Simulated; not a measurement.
ScGe₂N₄:
```xyz
7
Lattice="3.1235 0.0000 0.0000 -1.5617 2.7050 0.0000 0.0000 0.0000 41.0000" Properties=species:S:1:pos:R:3 pbc="T T F"
N      0.0000     1.8033    16.8077
Ge     1.5617     0.9017    17.4034
N      1.5617     0.9017    19.2788
Sc     0.0000     0.0000    20.5000
N      0.0000     1.8033    21.7212
Ge     0.0000     1.8033    23.5966
N      1.5617     0.9017    24.1923
```
The layer is periodic in x and y and isolated along z.

Relaxed with PBE.

All from PBE (plane waves, PAW), unless another level is named. Give the electronic character.

metallic.

Give the gap with spin–orbit coupling.

none.

Next, the work function?

7.09 eV.

Space group P-3m1 (MA2Z4 (octahedral core, outer Z over the far inner Z)-type). The layer was typed in or built on a layer type; whether it exists free-standing was not checked. The PBE relaxation kept the symmetry of its start; its stability against distortions is not shown here. The workflow began spin-polarised and lost its moments. Scalar-relativistic: spin–orbit coupling is off unless named, which matters more the heavier the elements.

Potentials: the later of the program's two PAW sets.
